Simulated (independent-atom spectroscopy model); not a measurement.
# X-ray reflectivity of ZrO₂ / Ru / GaP / SnO₂ / InP

Calculated: specular X-ray reflectivity by Parratt recursion with Névot-Croce roughness and Henke factors; no beam divergence or background; θ is the grazing angle of incidence, not 2θ. Photon energy 8047.8 eV; layers from the top.

| layer | density (g/cm³) | thickness (nm) | roughness of its top (nm) |
| --- | --- | --- | --- |
| ZrO₂ | 5.43 | 2.02 | 0.45 |
| Ru | 11.2 | 5.44 | 0.17 |
| GaP | 3.57 | 53.7 | 0.75 |
| SnO₂ | 6.57 | 24.4 | 0.63 |
| InP | 4.81 | substrate | 0.77 |

```
θ (°)  log₁₀ R
 0.06    -0.01
 0.07    -0.01
 0.08    -0.01
 0.09    -0.01
  0.1    -0.01
 0.11    -0.01
 0.12    -0.02
 0.13    -0.02
 0.14    -0.02
 0.15    -0.02
 0.16    -0.02
 0.17    -0.02
 0.18    -0.03
 0.19    -0.03
  0.2    -0.03
 0.21    -0.03
 0.22    -0.03
 0.23    -0.04
 0.24    -0.04
 0.25    -0.04
 0.26    -0.05
 0.27    -0.08
 0.28    -0.07
 0.29    -0.13
  0.3    -0.09
 0.31    -0.08
 0.32    -0.12
 0.33    -0.31
 0.34    -0.12
 0.35    -0.12
 0.36    -0.17
 0.37    -0.31
 0.38    -0.28
 0.39    -0.24
  0.4    -0.24
 0.41    -0.26
 0.42    -0.34
 0.43    -0.46
 0.44    -0.44
 0.45    -0.37
 0.46    -0.39
 0.47    -0.46
 0.48    -0.57
 0.49    -0.62
  0.5    -0.64
 0.51    -0.66
 0.52    -0.66
 0.53    -0.67
 0.54    -0.75
 0.55    -0.90
```

The reflectivity stays below one half from 0.42° on. Away from its ends the grid shows 4 minima deeper than 0.02 in log₁₀ R, and log₁₀ R is -0.9 at 0.55°.
